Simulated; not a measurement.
## Mg: stiffness from a series of strains

```xyz
1
Lattice="-1.4765 1.4765 1.4765 1.4765 -1.4765 1.4765 1.4765 1.4765 -1.4765" Properties=species:S:1:pos:R:3 pbc="T T T"
Mg    0.0000    0.0000    0.0000
```

The cell comes from COD entry 1538898, which wasn't checked; take it as a given geometry.

Computed with an electronic-structure code, DFT, LDA, all-electron LAPW, scalar-relativistic.

Numerical set-up: a Γ-centred 19×19×19 k mesh, Fermi–Dirac smearing of 0.03 eV, basis error target 0.5 meV/atom, no spin polarisation.

The strain is applied along the Cartesian axes of the cell as listed (the other components stay zero). Fractional coordinates are held (clamped ions).

σ is the change of stress from the unstrained cell, whose pressure is 55.6 GPa (positive in compression); in σ tension is positive, so slopes are stress–strain coefficients at that pressure. In a metal the k mesh adds noise.

Only quantities that a quadratic follows smoothly over the whole series are listed; rougher ones are left out.

```csv
εzz,σzz (GPa),σxx (GPa)
-0.0200,-4.94,-4.22
0.0000,0.00,0.00
0.0100,2.12,2.11
0.0200,4.25,4.10
```

(1) Fit the series and read off the stiffness at zero strain.

(2) One run, at εzz = -0.0100, is withheld. Predict its row.

## Answers

(1) Least-squares fits y = p0 + p1 x + p2 x² to the rows give σzz (GPa): p1 = 229, p2 = -780; σxx (GPa): p1 = 208, p2 = -190. So C11 = 229 GPa and C12 = 208 GPa, which gives B = (C11 + 2 C12)/3 = 215 GPa.

(2) The fits give -2.41, -2.08; the run gave -2.36, -2.11.

Time and hardware: 5 timed runs behind this took 7.2 to 16 s of wall time each (median 16 s), on one thread of Arm Neoverse V2 or Intel Xeon Platinum 8488C (Sapphire Rapids). Launch command: `dft run input.yaml --threads 1 --pin off --max-ram 3072MiB --backend cpu --events-out ev --progress --plain --runs-dir out`. The hosts were shared with other jobs. The program was a development build.
